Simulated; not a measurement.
**Calculated with an electronic-structure code: Yb₂Ag₂SeS₃, settings compared**

Launch command:

```bash
dft run input.yaml --threads 1 --pin off --max-ram 2560MiB --backend cpu --events-out ev --progress --plain --runs-dir out
```

Input:

```yaml
crystal:
  lattice:
    - [-0.015041, 5.462408, 0.003736]
    - [5.447941, -0.015041, -0.149427]
    - [2.881095, 2.719567, -6.003534]
  atoms:
    - { symbol: Ag, position: [0.029559, 0.033264, 0.951359] }
    - { symbol: Ag, position: [0.761961, 0.253785, 0.463411] }
    - { symbol: Yb, position: [0.516223, 0.509233, 0.968485] }
    - { symbol: Yb, position: [0.272668, 0.759887, 0.463722] }
    - { symbol: S, position: [0.220938, 0.200713, 0.576021] }
    - { symbol: S, position: [0.965756, 0.481484, 0.077246] }
    - { symbol: Se, position: [0.75209, 0.7494, 0.498483] }
    - { symbol: S, position: [0.499065, 0.995309, 0.001636] }
kpoints:
  mp_grid: { grid: [4, 4, 3], shift: [0.0, 0.5, 0.5] }
magnetization:
  spin_polarized: true
scf:
  occupations: { method: gaussian, width: 0.1487 }
hamiltonian:
  pseudopotentials: { kind: paw }
  xc: pbe
  hubbard:
    projectors: all-electron-ortho-atomic
    sites: [{ species: Yb, l: f, u_eff: 5.42 }]
basis:
  ecutwfc: 420
output:
  forces: true
  stress: true
  eigenvalues: true
```

Origin of the cell: a cell with a point defect, so it need not be a known compound.

Output of this run (shortened):

```
SCF iter   1: F=—  HF=-50953.823831 eV  Δρ=3.70e-2  dr2=3.17e0  dr2_m=8.74e-1  M=-0.104 μB ∫|m|=0.105 μB
SCF iter   2: F=—  HF=-50953.033887 eV  Δρ=2.26e-2  dr2=1.46e0  dr2_m=6.05e-1  M=-0.301 μB ∫|m|=0.305 μB
SCF iter   3: F=—  HF=-50952.340192 eV  Δρ=1.54e-2  dr2=5.36e-1  dr2_m=2.03e-1  M=-0.493 μB ∫|m|=0.501 μB
SCF iter   4: F=—  HF=-50952.275581 eV  Δρ=7.71e-3  dr2=1.16e-1  dr2_m=2.31e-2  M=-0.497 μB ∫|m|=0.522 μB
SCF iter   5: F=—  HF=-50952.256696 eV  Δρ=5.27e-3  dr2=7.26e-2  dr2_m=1.50e-2  M=-0.399 μB ∫|m|=0.420 μB
[… 30 lines left out …]
SCF iter  12: F=—  HF=-50952.259638 eV  Δρ=4.61e-6  dr2=2.73e-7  dr2_m=4.16e-9  M=-0.000 μB ∫|m|=0.000 μB
SCF iter  13: F=-50952.259637 eV  HF=-50952.259637 eV  Δρ=2.05e-6  dr2=6.47e-8  dr2_m=8.70e-10  M=-0.000 μB ∫|m|=0.000 μB
SCF iter  14: F=—  HF=-50952.259637 eV  Δρ=1.46e-6  dr2=1.15e-8  dr2_m=1.67e-10  M=-0.000 μB ∫|m|=0.000 μB
SCF iter  15: F=—  HF=-50952.259637 eV  Δρ=9.88e-7  dr2=5.95e-9  dr2_m=3.98e-11  M=-0.000 μB ∫|m|=0.000 μB
SCF iter  16: F=-50952.259637 eV  HF=-50952.259637 eV  Δρ=1.88e-6  dr2=3.02e-8  dr2_m=4.32e-11  M=-0.000 μB ∫|m|=0.000 μB
SCF 1 converged in 16 iterations: F = -50952.259637 eV  dr2 = 3.02e-8
SCF converged after 40 iterations (24 of them in the search for the orbital order of the open f shells)
Stability not told: one more pass did not bear out a value that the check read (along that value's direction the trial steps together read 3.1e-1, that pass 4.1e-1); the value that it reports […]
Magnetization: -0.0000 μB (60.0000 up, 60.0000 down)
Absolute magnetization: 0.0000 μB (∫|ρ↑−ρ↓|, with the PAW one-centre terms)
Spin contamination: 0.0000 ħ² per cell (⟨S²⟩ above its minimum at these occupations)
Per-site moments (μB) at R_I (Å): [(-1.964e-6, 0.922261), (-9.247e-7, 0.944326), (-3.471e-6, 1.116566), (-7.319e-7, 1.122612), (-2.207e-6, 0.922261), (-2.505e-6, 0.944326), (-7.988e-7, 1.093361), (-2.291e-6, 1.116566)]
Free energy (F): -50952.259637 eV
Harris-Foulkes:  -50952.259637 eV  (|F-HF|=3.37e-8)
Internal energy: -50952.193586 eV  (E = F + TS)
E sigma→0 (E₀):  -50952.226612 eV
Entropy (-TS):   -0.066051 eV (-8.256 meV/atom)
Fermi energy:    10.219505 eV
--- Per-component energies (eV) ---
  E_band       = -981.349595
  E_kinetic    = 2206.706984
  E_local      = -21252.817034  (includes V_loc(G=0)·N_el)
  E_nonlocal   = 763.950332
  E_hartree    = 9505.663882
  E_xc         = -1093.596483
  E_vxc        = -1239.321791  (∫ρ·V_xc dr)
  E_hubbard    = 0.721820  (on-site DFT+U / exact-exchange correction)
  E_vhub       = -73.703555  (the Hubbard potential's part of the band-sum identity)
  E_paw        = -26232.048243  (= ΣΔE_a)
  E_vpaw       = -397.496322  (= ΣTr[D̂ρ^β])
  E_aug_tail   = 0.000042  (compensation charges beyond the density's cutoff)
  E_ewald      = -14850.774886
[… 8 lines left out …]
  atom   5  S     -0.143872    -0.095488     2.428842
  atom   6  S     -0.164688    -0.025823     1.986927
  atom   7  Se    -0.212204     0.162504     0.247977
  atom   8  S      0.053236     0.103295    -0.017711
  max |Σ_I F_I| component: 9.38e-6 eV/Å
--- Stress (GPa, compression-positive) ---
        0.966567       0.070047       0.698773
        0.070047       2.745742       0.152902
        0.698773       0.152902       8.391571
  P = ⅓ Tr σ = 4.0346 GPa (40.346 kbar)
Occupation matrices written to <dir>
```

The same input was run again with these changes:

1. `scf.n_extra_bands` default → 32; `basis.ecutwfc` 420 → "700 eV"
2. `scf.eigensolver.kind` default → davidson; `basis.precision` default → f64
3. `scf.mixing.preconditioner` default → resta; `magnetization` { spin_polarized: true } → { spin_polarized: true } (starts: ferro); `basis.ecutrho_ratio` default → 6; typed moments: Ag1 2, Ag2 3, Yb3 1, Yb4 3, S5 1, S6 3, Se7 1, S8 2
4. `scf.convergence.dr2_threshold` default → 1.0e-09

| run | end | SCF iterations | P (GPa) | max force component (eV/Å) | moment (μB) | ΔE(σ→0) (meV/atom) |
| --- | --- | --- | --- | --- | --- | --- |
| base | converged | 40 | 4.03 | 2.429 | 0.00 | 0 |
| 1 | cut by time | 38 | – | – | – | – |
| 2 | converged | 43 | 4.03 | 2.429 | 0.00 | 0.00 |
| 3 | converged | 42 | 4.03 | 2.429 | 0.00 | 0.00 |
| 4 | cut by time | 23 | – | – | – | – |

Energies are compared only where functional, datasets, charge and starting cell are the same.

Caveats of the base run: no spin-orbit coupling, though heavy elements are present; the k mesh is coarse if the cell is a metal.

Run 3: a starting moment was lost.

The base run took 7.5 min on 1 thread of Intel(R) Xeon(R) 6975P-C (Granite Rapids) (shared host), peak memory 1.1 GiB, from the program's own first density.
